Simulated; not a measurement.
Here is the system:

AlB2:
```yaml
crystal:
  lattice:
    - [2.99547, 0.00000, 0.00000]
    - [-1.49773, 2.59415, 0.00000]
    - [0.00000, 0.00000, 3.26216]
  atoms:
    - { symbol: Al, position: [0.00000, 0.00000, 0.00000] }
    - { symbol: B, position: [0.66667, 0.33333, 0.50000] }
    - { symbol: B, position: [0.33333, 0.66667, 0.50000] }
```

This is the r²SCAN-relaxed structure. x, y and z are the axes in which the lattice vectors are written.

All from the unnamed program at the r²SCAN level (PAW), unless another level is named. Estimate the Debye temperature from the elastic constants.

1020 K.

And the elastic constants (relaxed ions, GPa)?

C11 = 590, C12 = 95.1, C13 = 4.7, C33 = 407, C44 = 44.0.

Space group P6/mmm. Symmetry was held in the r²SCAN relaxation; of distortions, only those at the zone centre were tested. As this level gives no gap, shear constants depend on the k-mesh and smearing (Fermi–Dirac, 0.1 eV here). On the denser mesh and wider smearing of the elastic run this cell carries a stress of 0.7 GPa.

Potentials: the later of the program's two PAW sets.
